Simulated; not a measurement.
ThSiAu: projected DOS by orbital

```
CELL_PARAMETERS angstrom
4.28404 0.00000 0.00000
-2.14202 3.71009 0.00000
0.00000 0.00000 4.20473
ATOMIC_POSITIONS crystal
Th 0.00000 0.00000 0.00000
Si 0.33333 0.66667 0.50000
Au 0.66667 0.33333 0.50000
```

Atom numbers follow the list: Th1, Si2, Au3.

Structure from Materials Project entry mp-9164 (possibly hypothetical), not relaxed further.

No spin–orbit coupling, which matters for the heavy atoms here.

Method: DFT, PBEsol, all-electron LAPW, scalar-relativistic.

Settings: a Γ-centred 9×9×8 k mesh, Fermi–Dirac smearing of 0.03 eV, basis error target 1 meV/atom, no spin polarisation.

States per eV for one atom of each kind, in 0.4 eV bins named by their centres, from the Fermi level, projected on a minimal set of Löwdin-orthogonalised atomic shells; orbitals are real harmonics on the Cartesian axes, equal curves share a column, and empty bins are left out, as is all above 2.5 eV, near the top of the computed bands.

Th1 5f:

```
# E all fz3 fxz2=fyz2 fz(x2-y2)=fxyz fx(x2-3y2) fy(3x2-y2)
-8.7 0.02 0.00 0.00 0.01 0.00 0.00
-8.3 0.01 0.00 0.00 0.00 0.00 0.00
-6.3 0.03 0.00 0.01 0.01 0.00 0.00
-5.9 0.02 0.00 0.00 0.01 0.00 0.00
-5.5 0.05 0.00 0.01 0.01 0.01 0.01
-5.1 0.07 0.01 0.01 0.02 0.01 0.00
-4.7 0.02 0.01 0.00 0.01 0.00 0.00
-4.3 0.03 0.01 0.01 0.01 0.00 0.00
-3.9 0.02 0.00 0.00 0.01 0.00 0.00
-3.5 0.02 0.00 0.00 0.01 0.00 0.00
-3.1 0.03 0.00 0.00 0.01 0.00 0.00
-2.7 0.03 0.00 0.01 0.00 0.00 0.01
-2.3 0.05 0.01 0.01 0.00 0.01 0.01
-1.9 0.09 0.01 0.02 0.01 0.01 0.01
-1.5 0.11 0.01 0.02 0.02 0.01 0.01
-1.1 0.16 0.03 0.02 0.03 0.01 0.02
-0.7 0.19 0.03 0.02 0.05 0.01 0.01
-0.3 0.19 0.01 0.02 0.03 0.00 0.07
0.1 0.35 0.06 0.06 0.03 0.01 0.11
0.5 0.23 0.04 0.03 0.01 0.01 0.10
0.9 0.14 0.01 0.02 0.03 0.01 0.02
1.3 2.25 0.62 0.23 0.41 0.11 0.22
1.7 7.53 0.80 1.27 0.91 2.20 0.17
2.1 10.10 1.09 1.34 2.11 0.39 1.72
```

Th1 6d:

```
# E all dz2 dxz=dyz dx2-y2=dxy
-9.5 0.01 0.00 0.00 0.00
-9.1 0.04 0.01 0.01 0.00
-8.7 0.35 0.01 0.16 0.02
-8.3 0.17 0.00 0.05 0.03
-6.3 0.29 0.08 0.06 0.04
-5.9 0.13 0.01 0.04 0.02
-5.5 0.32 0.06 0.08 0.05
-5.1 0.27 0.02 0.05 0.07
-4.7 0.24 0.03 0.06 0.04
-4.3 0.26 0.04 0.08 0.03
-3.9 0.18 0.02 0.05 0.03
-3.5 0.15 0.02 0.04 0.03
-3.1 0.19 0.04 0.04 0.03
-2.7 0.14 0.03 0.02 0.03
-2.3 0.37 0.06 0.12 0.04
-1.9 0.45 0.06 0.14 0.05
-1.5 0.58 0.09 0.09 0.15
-1.1 0.66 0.16 0.13 0.12
-0.7 0.87 0.12 0.22 0.15
-0.3 1.14 0.17 0.08 0.40
0.1 1.53 0.52 0.16 0.34
0.5 0.36 0.12 0.04 0.08
0.9 0.10 0.03 0.02 0.01
1.3 0.86 0.53 0.07 0.10
1.7 1.11 0.14 0.21 0.27
2.1 0.64 0.01 0.18 0.14
```

Au3 5d:

```
# E all dz2 dxz=dyz dx2-y2=dxy
-9.9 0.01 0.01 0.00 0.00
-9.5 0.03 0.02 0.00 0.00
-9.1 0.08 0.05 0.00 0.02
-8.7 0.49 0.13 0.00 0.18
-8.3 0.35 0.03 0.00 0.16
-6.7 0.02 0.00 0.00 0.01
-6.3 2.61 0.28 0.05 1.12
-5.9 2.10 0.20 0.10 0.85
-5.5 6.50 0.79 1.67 1.19
-5.1 6.23 1.09 2.46 0.10
-4.7 1.90 1.38 0.14 0.12
-4.3 1.21 0.53 0.04 0.30
-3.9 0.37 0.04 0.02 0.15
-3.5 0.18 0.02 0.01 0.07
-3.1 0.17 0.02 0.02 0.06
-2.7 0.10 0.01 0.01 0.04
-2.3 0.17 0.01 0.03 0.05
-1.9 0.21 0.01 0.03 0.07
-1.5 0.21 0.01 0.05 0.05
-1.1 0.20 0.02 0.05 0.04
-0.7 0.19 0.01 0.05 0.04
-0.3 0.09 0.02 0.01 0.02
0.1 0.13 0.06 0.01 0.02
0.5 0.03 0.01 0.00 0.00
0.9 0.01 0.00 0.00 0.00
1.3 0.18 0.08 0.02 0.04
1.7 0.23 0.05 0.02 0.07
2.1 0.09 0.01 0.02 0.02
```

Si2 3p:

```
# E all pz px=py
-9.5 0.01 0.00 0.00
-9.1 0.01 0.00 0.01
-8.7 0.03 0.00 0.02
-8.3 0.01 0.00 0.01
-6.7 0.01 0.00 0.00
-6.3 0.87 0.01 0.43
-5.9 0.46 0.02 0.22
-5.5 0.49 0.28 0.11
-5.1 0.08 0.04 0.02
-4.7 0.08 0.01 0.03
-4.3 0.18 0.00 0.09
-3.9 0.17 0.02 0.08
-3.5 0.15 0.04 0.05
-3.1 0.23 0.10 0.06
-2.7 0.22 0.06 0.08
-2.3 0.66 0.13 0.26
-1.9 0.81 0.18 0.32
-1.5 0.81 0.40 0.20
-1.1 1.00 0.61 0.20
-0.7 0.88 0.51 0.19
-0.3 0.33 0.22 0.06
0.1 0.17 0.05 0.06
0.5 0.05 0.02 0.01
0.9 0.02 0.02 0.00
1.3 0.21 0.10 0.06
1.7 0.22 0.03 0.09
2.1 0.10 0.02 0.04
```

Th1 7s:

```
# E all
-9.9 0.03
-9.5 0.06
-9.1 0.08
-8.7 0.08
-8.3 0.02
-6.3 0.11
-5.9 0.03
-5.5 0.13
-5.1 0.09
-4.7 0.05
-4.3 0.05
-3.9 0.03
-3.5 0.04
-3.1 0.08
-2.7 0.05
-2.3 0.10
-1.9 0.09
-1.5 0.04
-1.1 0.02
-0.7 0.01
-0.3 0.12
0.1 0.05
0.5 0.02
1.3 0.04
1.7 0.05
2.1 0.01
```

Si2 3s:

```
# E all
-9.9 0.04
-9.5 0.12
-9.1 0.29
-8.7 1.16
-8.3 0.70
-6.3 0.05
-5.9 0.02
-5.5 0.01
-5.1 0.01
-4.7 0.06
-4.3 0.18
-3.9 0.14
-3.5 0.09
-3.1 0.08
-2.7 0.04
-2.3 0.05
-1.9 0.08
-1.5 0.06
-1.1 0.04
-0.7 0.01
-0.3 0.02
0.1 0.02
0.5 0.01
1.3 0.04
1.7 0.03
2.1 0.02
```

Au3 6s:

```
# E all
-9.9 0.03
-9.5 0.07
-9.1 0.13
-8.7 0.28
-8.3 0.05
-6.3 0.28
-5.9 0.15
-5.5 0.09
-5.1 0.09
-4.7 0.26
-4.3 0.17
-3.9 0.09
-3.5 0.06
-3.1 0.06
-2.7 0.03
-2.3 0.03
-1.9 0.03
-1.5 0.02
-1.1 0.02
-0.7 0.01
-0.3 0.01
0.1 0.02
0.5 0.01
1.3 0.05
1.7 0.08
2.1 0.02
```

A run of the calculation behind this (3 atoms in its input) took 2.8 min (wall time) on one thread (processor not recorded). The program was a development build.
